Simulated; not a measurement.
Relaxed MoN (space group P-6m2):

```
CELL_PARAMETERS angstrom
      5.65991     0.00000     0.00000
     -1.41498     2.45082     0.00000
      0.00000     0.00000     2.80811
ATOMIC_POSITIONS crystal
  Mo 0.00000 0.00000 0.00000
  Mo 0.50000 0.00000 0.00000
  N  0.33333 0.33333 0.50000
  N  0.83333 0.33333 0.50000
```

A phonon eigenvector at M = (0.5, 0.0, 0.0) is frozen into this cell: atom i moves by Q times the vector below, so Q is the largest atomic displacement, in Å. The cell is held. (q is in reciprocal vectors of the primitive cell; the cell shown is doubled to hold the pattern.)

```csv
atom,x,y,z
Mo1,-0.069,0.120,0.000
Mo2,0.069,-0.120,0.000
N3,-0.500,0.866,0.000
N4,0.500,-0.866,0.000
```

Method: LDA (plane waves to 420 eV, PAW, scalar-relativistic). k mesh 19×19×16 (Γ-centred), Fermi-Dirac smearing 0.05 eV. The energy includes the smearing's −TS. With partly filled bands, energies and forces of such displacements shift with the k mesh and the smearing. MoN is run without spin polarisation. MoN was relaxed with its symmetry unable to fall. This structure of MoN comes from the Materials Project and wasn't matched to a measured cell, so whether it has been observed is unchecked; the measured ambient cells at hand have space group No. 186. The zero of ΔE is the undisplaced structure. The last digit holds for this mesh only.

```tsv
Q (Å)	ΔE (meV/cell)
-0.180	withheld
-0.150	282.2
-0.120	177.8
-0.090	98.6
-0.060	43.4
-0.030	10.8
0.000	0.0
0.030	10.8
0.060	43.4
0.090	98.6
0.120	177.8
0.150	282.2
0.180	withheld
```

Problem. Fit an even polynomial form (powers 2, 4) to the given rows and predict ΔE at Q = -0.180.

Solution. Least squares on the 11 given rows: ΔE = (11980)·Q² + (25120)·Q⁴, in meV/cell with Q in Å; root-mean-square residual 0.06 meV/cell. At -0.180 the fit gives 414.5 meV/cell; the calculation gives 413.0 meV/cell, so the extrapolation is off by 1.5 (+0.4 %). The quadratic term alone would give 388.2 meV/cell.

(A displaced cell: forces are minus the slopes of the energy, force constants its curvatures, and phonons follow from these.)
